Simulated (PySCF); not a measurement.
## C5H6Se (SMILES C=C=C1CC[Se]1): properties at several levels of theory

```json
[
 {"quantity": "dipole moment", "value": "1.61 D", "level": "PBE/def2-TZVP, PySCF", "conditions": "[1]"},
 {"quantity": "dipole moment", "value": "1.69 D", "level": "PBE0/def2-TZVP, PySCF", "conditions": "[1]"},
 {"quantity": "highest occupied level", "value": "-4.87 eV", "level": "PBE/def2-TZVP, PySCF", "conditions": "[1]"},
 {"quantity": "highest occupied level", "value": "-5.93 eV", "level": "PBE0/def2-TZVP, PySCF", "conditions": "[1]"},
 {"quantity": "mean static polarisability", "value": "92.7 bohr³", "level": "PBE/def2-TZVP, PySCF", "conditions": "[1]"},
 {"quantity": "mean static polarisability", "value": "90.6 bohr³", "level": "PBE0/def2-TZVP, PySCF", "conditions": "[1]"},
 {"quantity": "orbital gap", "value": "2.97 eV", "level": "PBE/def2-TZVP, PySCF", "conditions": "[1]"},
 {"quantity": "orbital gap", "value": "4.95 eV", "level": "PBE0/def2-TZVP, PySCF", "conditions": "[1]"}
]
```

[1] gas phase, geometry B3LYP-D3(BJ)/def2-SVP.

Levels differ between rows, so values are not all on one footing.
